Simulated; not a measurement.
PaPt (CsCl-type structure)

Computed with an electronic-structure code (plane waves, PAW, 420 eV cutoff): LDA, scalar-relativistic, collinear spin, Γ-centred 10×10×10 mesh, 0.05 eV Gaussian smearing; PAW files: the program's generated set soft_2.

```yaml
crystal:
  lattice:
    - [3.43699, 0.00000, 0.00000]
    - [0.00000, 3.43699, 0.00000]
    - [0.00000, 0.00000, 3.43699]
  atoms:
    - { symbol: Pa, position: [0.00000, 0.00000, 0.00000] }
    - { symbol: Pt, position: [0.50000, 0.50000, 0.50000] }
```

The cell came from substitution into a structure type; no database entry of this phase was matched, which doesn't show that none exists.

Magnetic state: non-magnetic, site spin moments none.

The cell is relaxed to zero pressure at this level.

The cell has space group Pm-3m (read at 0.01 Å). In it the stress is 0.00, 0.00, 0.00, 0.00, 0.00, 0.00 GPa and the largest force component 0.000 eV/Å. Each change below starts from this cell, without further relaxation. Stress is in GPa, positive in compression, in the order xx, yy, zz, yz, xz, xy; energies are counted from the cell above and are free energies with the smearing's entropy, which match forces and stress in a metal.

**Question.** What happens when atom 1 (Pa) is moved by 0.08 Å along x?

**Answer.** The energy changes by 12.1 meV per cell, and the force on it along the shift is -0.301 eV/Å (−F/u = 3.76 eV/Å²). Stress: 0.33, 0.30, 0.30, 0.00, 0.00, 0.00.
| atom | Fx (eV/Å) | Fy | Fz |
| --- | --- | --- | --- |
| Pa1 | -0.301 | 0.000 | 0.000 |
| Pt2 | 0.301 | 0.000 | 0.000 |
In a harmonic crystal the energy would rise by −½F·u = ½ × 3.76 × 0.08² eV = 12.0 meV, which matches.

**Question.** A single strain component, atoms carried along, gave the stress -3.09, -3.59, -3.09, 0.00, 0.00, 0.00. Which component, and about how large?

**Answer.** An engineering strain of 2 % in yy; the energy changes by 9.3 meV per cell.

Spin–orbit coupling, which matters for such heavy elements, is left out. The starting moments died out; a magnetic state reached from other starts isn't excluded.

Time and hardware: 3 timed runs behind this (inputs of 2 atoms) took 7 to 13 s of wall time each, on 4 threads (processor not recorded). The program was a development build.
